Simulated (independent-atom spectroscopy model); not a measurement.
## X-ray reflectivity of Sc / Si

Model calculation of the specular X-ray reflectivity by Parratt recursion with Névot-Croce roughness and Henke factors; no beam divergence or background; θ is the grazing angle of incidence, not 2θ. Photon energy 8047.8 eV; layers from the top.

| layer | density (g/cm³) | thickness (nm) | roughness of its top (nm) |
| --- | --- | --- | --- |
| Sc | 2.63 | 10.9 | 0.52 |
| Si | 2.33 | substrate | 0.41 |

(θ (°), log₁₀ R): (0.100, -0.03), (0.150, -0.05), (0.200, -0.11), (0.250, -0.82), (0.300, -1.29), (0.350, -1.66), (0.400, -2.01), (0.450, -2.33), (0.500, -2.58), (0.550, -2.76), (0.600, -2.88), (0.650, -3.00), (0.700, -3.14), (0.750, -3.30), (0.800, -3.49), (0.850, -3.67), (0.900, -3.81), (0.950, -3.89), (1.000, -3.95), (1.050, -4.02), (1.100, -4.12), (1.150, -4.26), (1.200, -4.42), (1.250, -4.57), (1.300, -4.67), (1.350, -4.73), (1.400, -4.77), (1.450, -4.82), (1.500, -4.91), (1.550, -5.04), (1.600, -5.19), (1.650, -5.34), (1.700, -5.44), (1.750, -5.49), (1.800, -5.51), (1.850, -5.55), (1.900, -5.63), (1.950, -5.76), (2.000, -5.92), (2.050, -6.08), (2.100, -6.19), (2.150, -6.23), (2.200, -6.24), (2.250, -6.27), (2.300, -6.35), (2.350, -6.48), (2.400, -6.66), (2.450, -6.84), (2.500, -6.96), (2.550, -6.99)

The reflectivity stays below one half from 0.25° on. Away from its ends the grid shows no minima deeper than 0.02 in log₁₀ R, and log₁₀ R is -7.0 at 2.55°.
